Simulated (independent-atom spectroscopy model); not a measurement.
Simulated without chemical shifts from Dirac-Slater cross sections, dipole angular factors and TPP-2M paths; analyser transmission is flat. The TPP-2M gap parameter is set to 0, which shortens the paths if the solid is an insulator. At this photon energy non-dipole terms are ignored and TPP-2M is extrapolated. Listed are full shells bound by more than 14 eV, with kinetic energy above 150 eV and area above 1 % of the strongest (a doublet is listed only if both partners pass the cuts on binding and kinetic energy, and then whole if its stronger partner passes 1 %); Auger lines and the 2s levels of N, O and F are left out, and shallow levels are bands in real solids. Conditions: photon energy 9251.7 eV, 90° between source and analyser; density 7.829 g/cm³.

Problem. Every element of the compound shows at least one peak. Which elements are present, and in what ratio?

| binding energy (eV) | relative intensity |
| --- | --- |
| 16.6 | 1.6 |
| 24.5 | 0.97 |
| 41.4 | 1.0 |
| 85.4 | 5.6 |
| 92.5 | 4.5 |
| 149.7 | 2.4 |
| 182.0 | 9.3 |
| 229.0 | 5.2 |
| 290.0 | 4.6 |
| 333.1 | 4.6 |
| 342.4 | 3.8 |
| 675.2 | 28.8 |
| 712.1 | 23.0 |
| 966.4 | 37.3 |
| 1168.0 | 20.2 |
| 1330.0 | 16.2 |
| 1839.0 | 31.8 |
| 3332.0 | 100.0 |
| 3491.0 | 77.4 |
| 4046.0 | 99.1 |
| 4830.0 | 44.8 |
| 5182.0 | 30.1 |

In this model the signal per atom, relative to the largest, is 1.00 for the peak at 3332.0, 0.159 for the peak at 1839.0.

Solution. ThSi₂. Assignments: 16.6 Th 6p3/2, 24.5 Th 6p1/2, 41.4 Th 6s, 85.4 Th 5d5/2, 92.5 Th 5d3/2, 149.7 Si 2s, 182.0 Th 5p3/2, 229.0 Th 5p1/2, 290.0 Th 5s, 333.1 Th 4f7/2, 342.4 Th 4f5/2, 675.2 Th 4d5/2, 712.1 Th 4d3/2, 966.4 Th 4p3/2, 1168.0 Th 4p1/2, 1330.0 Th 4s, 1839.0 Si 1s, 3332.0 Th 3d5/2, 3491.0 Th 3d3/2, 4046.0 Th 3p3/2, 4830.0 Th 3p1/2, 5182.0 Th 3s. Intensity over signal per atom gives Th 100.0/1.00 ≈ 100, Si 31.8/0.159 ≈ 200, in the ratio 1 : 2.
